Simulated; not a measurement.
The cell whose phonons are given is a generated cell of Ir: the first start was made by placing the elements on the sites of a structure type, and the end was not matched to a known phase here, so it may be hypothetical. Known forms of Ir include space group No. 225.

Phonons of a relaxed structure of Ir by density-functional perturbation theory (low response-accuracy setting, no LO–TO term) at Γ and zone-boundary points with q components 0 or ½ of the primitive reciprocal vectors. Method: PBE (plane waves to 420 eV, PAW, scalar-relativistic). Γ-centred k-mesh 12×12×18, Fermi–Dirac smearing 0.05 eV. The values are rounded to 5 cm⁻¹; in metals and narrow-gap cells they move by 10 % and more with mesh and smearing.

```
Ir
1.0
    4.37972     0.00000     0.00000
   -2.18986     3.79295     0.00000
    0.00000     0.00000     2.70074
Ir
3
Direct
  0.00000   0.00000   0.00000
  0.33333   0.66667   0.50000
  0.66667   0.33333   0.50000
```

Space group P6/mmm (No. 191).

**Question.** Is this structure dynamically stable at those wavevectors?

**Answer.** It is dynamically unstable: imaginary modes at L (½, 0, ½) (50i cm⁻¹).

**Question.** Give the phonon wavenumbers.

**Answer.** 
```
q                wavenumbers (cm⁻¹; i marks imaginary)
-----------  -----------------------------------------
Γ                  0 (×3), 95 (×2), 100, 135, 180 (×2)
M (½, 0, 0)      35, 40, 60, 65, 75, 95, 140, 175, 205
A (0, 0, ½)           75 (×4), 115, 140, 160, 180 (×2)
L (½, 0, ½)  50i, 70, 80, 130 (×2), 145, 150, 165, 180
```

**Question.** The atoms are displaced along the most unstable mode at L (½, 0, ½) (largest move 0.15 Å) and cell and atoms are relaxed. What results?

**Answer.** The pattern moves Ir by 1.00 (largest amplitude of each element, relative to the largest of all) and lowers the symmetry to Ibam (No. 72) in a cell of 6 atoms. On relaxation it does not go back: it reaches Ibam (No. 72), 0.10 eV/atom below the parent; volume +0.8 %.

Space group Ibam (No. 72); a = 4.859 Å, b = 7.086 Å, c = 5.252 Å, α = 90.00°, β = 90.00°, γ = 90.00°

| atom | site | symmetry | x | y | z |
|---|---|---|---|---|---|
| Ir | 4a | 222 | 0.0000 | 0.0000 | 0.2500 |
| Ir | 8j | ..m | 0.4102 | 0.1739 | 0.0000 |
(The calculation used a cell of 6 atoms; values per cell refer to that cell.)

No spin polarisation in the result.
